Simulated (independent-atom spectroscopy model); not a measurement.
# X-ray reflectivity of Ni / SrTiO₃

Calculated: specular X-ray reflectivity by Parratt recursion with Névot-Croce roughness and Henke factors; no beam divergence or background; θ is the grazing angle of incidence, not 2θ. Photon energy 8047.8 eV; layers from the top.

| layer | density (g/cm³) | thickness (nm) | roughness of its top (nm) |
| --- | --- | --- | --- |
| Ni | 8.58 | 10.3 | 0.33 |
| SrTiO₃ | 5.12 | substrate | 0.84 |

```
θ (°)  log₁₀ R
  0.1     0.00
 0.15    -0.01
  0.2    -0.01
 0.25    -0.02
  0.3    -0.03
 0.35    -0.13
  0.4    -0.32
 0.45    -0.65
  0.5    -1.17
 0.55    -1.81
  0.6    -2.06
 0.65    -1.94
  0.7    -1.92
 0.75    -2.02
  0.8    -2.22
 0.85    -2.50
  0.9    -2.80
 0.95    -2.97
    1    -2.95
 1.05    -2.90
  1.1    -2.91
 1.15    -3.00
  1.2    -3.14
 1.25    -3.33
  1.3    -3.50
 1.35    -3.60
  1.4    -3.62
 1.45    -3.62
  1.5    -3.65
 1.55    -3.71
  1.6    -3.81
 1.65    -3.92
  1.7    -4.04
 1.75    -4.12
  1.8    -4.17
 1.85    -4.20
  1.9    -4.24
 1.95    -4.30
    2    -4.37
 2.05    -4.45
```

The reflectivity stays below one half from 0.4° on. Away from its ends the grid shows 2 minima deeper than 0.02 in log₁₀ R, and log₁₀ R is -4.4 at 2.05°.
